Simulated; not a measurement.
With PBEsol (plane waves, PAW), GaP in the rock salt structure (Fm-3m) relaxes to a = 5.087 Å. Ga has 6 nearest neighbours from 2.54 Å (octahedral); P has 6 nearest neighbours from 2.54 Å (octahedral). Its formation energy from the elements is -0.068 eV/atom, with no fitted shifts.

Electronic character: metallic (no gap). Gap from PBEsol with spin–orbit coupling: none (metallic).

The bulk modulus is 99.8 GPa. The relaxed-ion elastic constants in GPa are C11 = 188, C12 = 55.4, C44 = 23.1. The elastic constants imply a Debye temperature near 349 K. The highest mode at Γ lies at 161 cm^-1.

The start of the workflow was typed in or built on a structure type; neither database checked (COD, Materials Project) lists it. It is not the phase usual at ambient conditions (space group No. 216). Symmetry was held in the PBEsol relaxation; of distortions, only those at the zone centre were tested. As this level gives no gap, shear constants depend on the k-mesh and smearing (Fermi–Dirac, 0.1 eV here). As this level gives no gap, phonon frequencies hold no LO–TO term and depend on the k-mesh and smearing (Fermi–Dirac, 0.1 eV here). The references are the lowest solids computed at this level, not always the standard phases. Spin–orbit coupling is left out wherever it is not named.

Potentials: the earlier of the program's two PAW sets. The files were generated under PBE; for other functionals the program regenerates the frozen cores, and for LDA and PBEsol the local potential too.
